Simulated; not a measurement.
Li₂Se (anti-fluorite, Fm-3m) at seven volumes, HSE06 (plane waves, PAW), scaled uniformly. One row is withheld.

```csv
V (Å³/atom),P (GPa),gap on the k-mesh (eV)
16.129,4.05,3.72
16.660,2.50,3.75
17.192,1.16,3.78
17.724,0.00,3.81
18.256,-0.99,3.83
18.787,?,?
19.319,-2.60,3.86
```

### Question
Fit the shown pressures and predict the withheld one.

### Answer
P = (3/2)B₀(x^(7/2) − x^(5/2))[1 + (3/4)(B′ − 4)(x − 1)] with x = (V₀/V)^(2/3). Least squares on the six rows gives V₀ = 17.726 Å³/atom, B₀ = 35.7 GPa, B′ = 3.89. At V = 18.787, x = 0.9620 and P = -1.85 GPa. The run itself gave -1.85 GPa.

### Question
Do the same for the gap.

### Answer
A parabola in y = ln(V/V₀) gives E_g = 3.81 + (0.8)y + (-2)y² eV; at y = 0.0581 that is 3.85 eV. The run gave 3.85 eV.

The HSE06 relaxation kept the symmetry of its start. Spin–orbit coupling is left out wherever it is not named.

Potentials: the later of the program's two PAW sets.
